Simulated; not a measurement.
Consider the following.

Interlayer sliding in a free bilayer taken from bulk GaSe (beta-GaS type, space group P6_3/mmc): the upper half of the atoms below is shifted in the plane.

```yaml
crystal:
  lattice:
    - [3.76943, 0.00000, 0.00000]
    - [1.88472, 3.26442, 0.00000]
    - [0.00000, 0.00000, 27.78244]
  atoms:
    - { symbol: Se, position: [0.33333, 0.33333, 0.26954] }
    - { symbol: Ga, position: [0.66667, 0.66667, 0.31211] }
    - { symbol: Ga, position: [0.66667, 0.66667, 0.40010] }
    - { symbol: Se, position: [0.33333, 0.33333, 0.44255] }
    - { symbol: Se, position: [0.66667, 0.66667, 0.55745] }
    - { symbol: Ga, position: [0.33333, 0.33333, 0.59990] }
    - { symbol: Ga, position: [0.33333, 0.33333, 0.68789] }
    - { symbol: Se, position: [0.66667, 0.66667, 0.73046] }
```

In-plane vectors a = (3.769, 0.000) Å, b = (1.885, 3.264) Å, area 12.31 Å². The shift is s times the vector a + b (length 6.529 Å), so s = 1 restores the start. Atoms relax along the normal only. γ = [E(shift) − E(0)] / area.

These are PBE-D3(BJ) (plane waves to 420 eV, PAW, scalar-relativistic) values and carry that method's errors. k mesh 10×10×1 (Γ-centred), Fermi-Dirac smearing 0.05 eV. Energies are extrapolated to zero smearing. GaSe was relaxed with its symmetry unable to fall. The PAW data are the program's earlier set. The zero of γ is zero shift.

The scan covers s from 0.000 to 0.917 in 12 points.

Q: At which s is γ highest?

A: s = 0.667.

Q: Does γ have a local minimum between the ends of the line, and at which s?

A: s = 0.333.

Q: By how much does the gap between the layers widen from the lowest to the highest stacking on this line?

A: 0.7 Å.

Q: What is γ at the local minimum s = 0.333?

A: -5 mJ/m².

Q: What is the highest γ among twelve even steps of s?

A: 94 mJ/m².

(The slope of γ gives the shear force per area between the displaced halves; near zero shift its curvature is an elastic stiffness.)
